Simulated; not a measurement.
**Question.** Each is relaxed and computed with an electronic-structure code at the PBEsol level (PAW). Which is the only metal?
A) Sr3P4, Fdd2 (Sr on 16b, Sr on 8a, P on 16b, P on 16b)
B) NbPO5, P4/nmm (Nb on 2c, P on 2b, O on 8i, O on 2c)
C) SnO2, P4_2/nmc (Sn on 2a, O on 4d)
D) EuSnP, P4/nmm (P on 2c, Eu on 2c, Sn on 2c)

**Answer.** D, EuSnP, P4/nmm (P on 2c, Eu on 2c, Sn on 2c). EuSnP: metal; NbPO5: gap 3.28 eV (indirect); SnO2: gap 0.93 eV (indirect); Sr3P4: gap 0.80 eV (indirect). The 4f shell is in the valence, and the state reached may lie above the lowest one. Spin orders computed, not proven ground states: EuSnP, P4/nmm (P on 2c, Eu on 2c, Sn on 2c) ferromagnetic. Constructed cells (a structure type filled with these elements, in neither database checked): SnO2, P4_2/nmc (Sn on 2a, O on 4d). Not the usual ambient phase: SnO2, P4_2/nmc (Sn on 2a, O on 4d). Standing as an ambient phase not checked: EuSnP, P4/nmm (P on 2c, Eu on 2c, Sn on 2c); NbPO5, P4/nmm (Nb on 2c, P on 2b, O on 8i, O on 2c); Sr3P4, Fdd2 (Sr on 16b, Sr on 8a, P on 16b, P on 16b). Unstable at this level: SnO2, P4_2/nmc (Sn on 2a, O on 4d). All cells were relaxed under the symmetry of their starts (and spin orders); stability against distortions was not tested throughout. Rows with no word on spin ran without spin polarisation. No Hubbard U is applied. Spin–orbit coupling is left out wherever it is not named.

Potentials: the later of the program's two PAW sets.
